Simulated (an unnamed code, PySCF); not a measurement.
A design asks for orbital gap 3.1 to 4.4 eV (r2SCAN/def2-TZVPD, PySCF); atomisation energy 270 to 400 kcal/mol (CCSD(T)/CBS(def2-TZVPP,def2-QZVPP) + [CCSDT(Q) - CCSD(T)]/def2-SVP, the unnamed code). Which of the computed substances qualify?

One answer among several that fit: 

```csv
substance,orbital gap,atomisation energy,conditions
CH2I2 (SMILES ICI),3.78 eV,323.9 kcal/mol,"gas phase, geometry TPSSh-D3(BJ)/def2-SVP; electronic, to ground-state atoms. No spin-orbit coupling"
```

Stability and synthesis are not judged here.
